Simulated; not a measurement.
Ga2S3:
```
CELL_PARAMETERS angstrom
      3.59308     0.00000     0.00000
     -1.79654     3.11170     0.00000
      0.00000     0.00000    38.00000
ATOMIC_POSITIONS crystal
  S  0.66667 0.33333 0.42245
  Ga 0.00000 0.00000 0.44978
  S  0.00000 0.00000 0.50732
  Ga 0.33333 0.66667 0.54790
  S  0.66667 0.33333 0.57755
```
The layer is periodic in x and y and isolated along z.

In-plane strain on the r²SCAN+D4-relaxed layer, atoms relaxed; the unnamed program at the r²SCAN+D4 level (PAW). Band edges on the k-mesh, from the upper vacuum level. Strained cells keep their symmetry and size, so buckling under compression is not allowed; words on stability below refer to the unstrained layer.

```tsv
strain x / y (%)	ΔE (meV/atom)	tension xx (N/m)	tension yy (N/m)	thickness (Å)	VBM (eV)	CBM (eV)
-4 / -4	39.4	-7.67	-7.67	6.04	-6.82	-4.80
-2 / -2	9.4	-3.51	-3.51	5.96	-7.00	-4.87
-1 / 0	[?]	[?]	[?]	[?]	[?]	[?]
0 / 0	0.0	0.00	0.00	5.89	-7.14	-4.93
1 / 0	0.8	1.07	0.47	5.88	-7.16	-5.00
2 / 2	8.6	2.95	2.95	5.82	-7.26	-5.16
4 / 4	[?]	[?]	[?]	[?]	[?]	[?]
```

What belongs in the gaps?


- -1 / 0, ΔE (meV/atom): 0.8
- -1 / 0, tension xx (N/m): -1.19
- -1 / 0, tension yy (N/m): -0.49
- -1 / 0, thickness (Å): 5.91
- -1 / 0, VBM (eV): -7.09
- -1 / 0, CBM (eV): -4.94
- 4 / 4, ΔE (meV/atom): 32.8
- 4 / 4, tension xx (N/m): 5.41
- 4 / 4, tension yy (N/m): 5.41
- 4 / 4, thickness (Å): 5.75
- 4 / 4, VBM (eV): -7.35
- 4 / 4, CBM (eV): -5.47

Space group P3m1 (polar In2Se3 (zinc-blende-like)-type). The layer was typed in or built on a layer type; whether it exists free-standing was not checked. Symmetry was held in the r²SCAN+D4 relaxation; whether a distortion lowers the energy is not shown. Spin–orbit coupling is left out wherever it is not named.

Potentials: the later of the program's two PAW sets.
